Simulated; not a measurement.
TiTe$_{2}$ (rutile) was relaxed and computed twice (plane waves, PAW), once with PBE and once with PBEsol.

|  | run 1 | run 2 |
|---|---|---|
| cell | a = 6.7613 Å, b = 6.7613 Å, c = 3.7663 Å, α = 90.00°, β = 90.00°, γ = 90.00° | a = b = 6.687 Å, c = 3.645 Å, α = β = γ = 90.00° |
| ΔH_f (eV/atom) | -0.58 | -0.59 |
| B₀ by P(V) fit (GPa) | 50.0 | 58.1 |

Q: Which run used which functional?

A: Run 1 is PBE, run 2 is PBEsol.

Constructed cells (a structure type filled with these elements, in neither database checked): TiTe2, rutile; TiTe2, P4_2/mnm (Ti on 2a, Te on 4f). All cells were relaxed under the symmetry of their starts (and spin orders); stability against distortions was not tested throughout. Rows with no word on spin ran without spin polarisation. Scalar-relativistic: spin–orbit coupling is off unless named, which matters more the heavier the elements.

Potentials: the later of the program's two PAW sets.

The program is a plane-wave DFT code.

Formation energies count from the lowest solids of the elements computed at the same level, not from gases.
